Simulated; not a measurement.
Geometry optimisation: input, command and trajectory.

```yaml
crystal:
  lattice:
    - [6.4630307993, 0.0, 0.0]
    - [-3.2315153996, 5.5971488576, 0.0]
    - [0.0, 0.0, 8.7476756755]
  atoms:
    - { symbol: Ca, position: [0.5, 0.0, 0.2946377355] }
    - { symbol: Ca, position: [0.0, 0.5, 0.2946377355] }
    - { symbol: Ca, position: [0.5, 0.5, 0.2946377355] }
    - { symbol: Ca, position: [0.5, 0.0, 0.7053622645] }
    - { symbol: Ca, position: [0.0, 0.5, 0.7053622645] }
    - { symbol: Ca, position: [0.5, 0.5, 0.7053622645] }
    - { symbol: "Y", position: [0.6666666667, 0.3333333333, 0.5] }
    - { symbol: "Y", position: [0.3333333333, 0.6666666667, 0.5] }
basis:
  ecutwfc: 420
kpoints:
  mp_grid: { grid: [3, 3, 2] }
hamiltonian:
  xc: pbe
scf:
  occupations: { method: gaussian, width: 0.1 }
  lower_state_search: "off"
output:
  forces: true
  stress: true
  eigenvalues: true
relax:
  adjacent_minimum: "off"
  f_tol: 0.04
  max_steps: 70
  cell: { stress_tol: 0.4 }
```

```bash
dft run input.yaml --threads 1 --pin off --max-ram 2560MiB --backend cpu --events-out ev --progress --plain --runs-dir out
```

All numbers below come from DFT PBE, scalar-relativistic, plane waves, PAW.

Of 7 frames 7 are shown, positions in Å and forces in eV/Å; the SCF threshold varies from step to step. Steps run on the plane waves of an earlier cell, with a Pulay correction in the pressure. The basis is chosen afresh for the last frame, the zero of the energies, and at times for earlier ones too; energy and pressure step there, also at an unchanged geometry.

```xyz
8
Lattice="6.4630 0.0000 0.0000 -3.2315 5.5971 0.0000 0.0000 0.0000 8.7477" Properties=species:S:1:pos:R:3:forces:R:3 pbc="T T T" step=1 free_energy_over_end_meV_per_atom=1583.39 pressure_GPa=12.94
Ca    3.2315    0.0000    2.5774    0.0000    0.0000   -2.5557
Ca   -1.6158    2.7986    2.5774    0.0000    0.0000   -2.5557
Ca    1.6158    2.7986    2.5774    0.0000    0.0000   -2.5557
Ca    3.2315    0.0000    6.1703    0.0000    0.0000    2.5557
Ca   -1.6158    2.7986    6.1703    0.0000    0.0000    2.5557
Ca    1.6158    2.7986    6.1703    0.0000    0.0000    2.5557
Y     3.2315    1.8657    4.3738    0.0000    0.0000    0.0000
Y     0.0000    3.7314    4.3738    0.0000    0.0000    0.0000
8
Lattice="6.7779 0.0000 0.0000 -3.3890 5.8699 0.0000 0.0000 0.0000 8.9870" Properties=species:S:1:pos:R:3:forces:R:3 pbc="T T T" step=2 free_energy_over_end_meV_per_atom=945.19 pressure_GPa=8.21
Ca    3.3890    0.0000    2.4707    0.0000    0.0000   -2.0563
Ca   -1.6945    2.9349    2.4707    0.0000    0.0000   -2.0563
Ca    1.6945    2.9349    2.4707    0.0000    0.0000   -2.0563
Ca    3.3890    0.0000    6.5163    0.0000    0.0000    2.0563
Ca   -1.6945    2.9349    6.5163    0.0000    0.0000    2.0563
Ca    1.6945    2.9349    6.5163    0.0000    0.0000    2.0563
Y     3.3890    1.9566    4.4935    0.0000    0.0000    0.0000
Y     0.0000    3.9132    4.4935    0.0000    0.0000    0.0000
8
Lattice="6.9478 0.0000 0.0000 -3.4739 6.0170 0.0000 0.0000 0.0000 9.3268" Properties=species:S:1:pos:R:3:forces:R:3 pbc="T T T" step=3 free_energy_over_end_meV_per_atom=464.49 pressure_GPa=5.32
Ca    3.4739    0.0000    2.3527    0.0000    0.0000   -1.7297
Ca   -1.7370    3.0085    2.3527    0.0000    0.0000   -1.7297
Ca    1.7370    3.0085    2.3527    0.0000    0.0000   -1.7297
Ca    3.4739    0.0000    6.9741    0.0000    0.0000    1.7297
Ca   -1.7370    3.0085    6.9741    0.0000    0.0000    1.7297
Ca    1.7370    3.0085    6.9741    0.0000    0.0000    1.7297
Y     3.4739    2.0057    4.6634    0.0000    0.0000    0.0000
Y     0.0000    4.0113    4.6634    0.0000    0.0000    0.0000
8
Lattice="7.0505 0.0000 0.0000 -3.5252 6.1059 0.0000 0.0000 0.0000 9.6108" Properties=species:S:1:pos:R:3:forces:R:3 pbc="T T T" step=4 free_energy_over_end_meV_per_atom=169.03 pressure_GPa=2.62
Ca    3.5252    0.0000    2.2068    0.0000    0.0000   -0.9682
Ca   -1.7626    3.0529    2.2068    0.0000    0.0000   -0.9682
Ca    1.7626    3.0529    2.2068    0.0000    0.0000   -0.9682
Ca    3.5252    0.0000    7.4040    0.0000    0.0000    0.9682
Ca   -1.7626    3.0529    7.4040    0.0000    0.0000    0.9682
Ca    1.7626    3.0529    7.4040    0.0000    0.0000    0.9682
Y     3.5252    2.0353    4.8054    0.0000    0.0000    0.0000
Y     0.0000    4.0706    4.8054    0.0000    0.0000    0.0000
8
Lattice="7.1448 0.0000 0.0000 -3.5724 6.1876 0.0000 0.0000 0.0000 9.6900" Properties=species:S:1:pos:R:3:forces:R:3 pbc="T T T" step=5 free_energy_over_end_meV_per_atom=39.25 pressure_GPa=0.99
Ca    3.5724    0.0000    2.0093    0.0000    0.0000   -0.4298
Ca   -1.7862    3.0938    2.0093    0.0000    0.0000   -0.4298
Ca    1.7862    3.0938    2.0093    0.0000    0.0000   -0.4298
Ca    3.5724    0.0000    7.6807    0.0000    0.0000    0.4298
Ca   -1.7862    3.0938    7.6807    0.0000    0.0000    0.4298
Ca    1.7862    3.0938    7.6807    0.0000    0.0000    0.4298
Y     3.5724    2.0625    4.8450    0.0000    0.0000    0.0000
Y     0.0000    4.1251    4.8450    0.0000    0.0000    0.0000
8
Lattice="7.2429 0.0000 0.0000 -3.6215 6.2725 0.0000 0.0000 0.0000 9.5904" Properties=species:S:1:pos:R:3:forces:R:3 pbc="T T T" step=6 free_energy_over_end_meV_per_atom=1.30 pressure_GPa=0.18
Ca    3.6215    0.0000    1.7950    0.0000    0.0000    0.0099
Ca   -1.8107    3.1363    1.7950    0.0000    0.0000    0.0099
Ca    1.8107    3.1363    1.7950    0.0000    0.0000    0.0099
Ca    3.6215    0.0000    7.7954    0.0000    0.0000   -0.0099
Ca   -1.8107    3.1363    7.7954    0.0000    0.0000   -0.0099
Ca    1.8107    3.1363    7.7954    0.0000    0.0000   -0.0099
Y     3.6215    2.0908    4.7952    0.0000    0.0000    0.0000
Y     0.0000    4.1817    4.7952    0.0000    0.0000    0.0000
8
Lattice="7.2429 0.0000 0.0000 -3.6215 6.2725 0.0000 0.0000 0.0000 9.5904" Properties=species:S:1:pos:R:3:forces:R:3 pbc="T T T" step=7 free_energy_over_end_meV_per_atom=0.00 pressure_GPa=0.23
Ca    3.6215    0.0000    1.7950    0.0000    0.0000    0.0102
Ca   -1.8107    3.1363    1.7950    0.0000    0.0000    0.0102
Ca    1.8107    3.1363    1.7950    0.0000    0.0000    0.0102
Ca    3.6215    0.0000    7.7954    0.0000    0.0000   -0.0102
Ca   -1.8107    3.1363    7.7954    0.0000    0.0000   -0.0102
Ca    1.8107    3.1363    7.7954    0.0000    0.0000   -0.0102
Y     3.6215    2.0908    4.7952    0.0000    0.0000    0.0000
Y     0.0000    4.1817    4.7952    0.0000    0.0000    0.0000
```

The start is a random arrangement. The cell swells from 39.6 to 54.5 Å³ an atom, so the end can be far from any stable crystal. At the end the space group is P6/mmm (tolerance 0.05 Å).

It took 56 s on 1 thread of Intel(R) Xeon(R) Platinum 8488C (Sapphire Rapids), with other jobs on the host, peak memory 0.63 GiB.

The k mesh is coarse.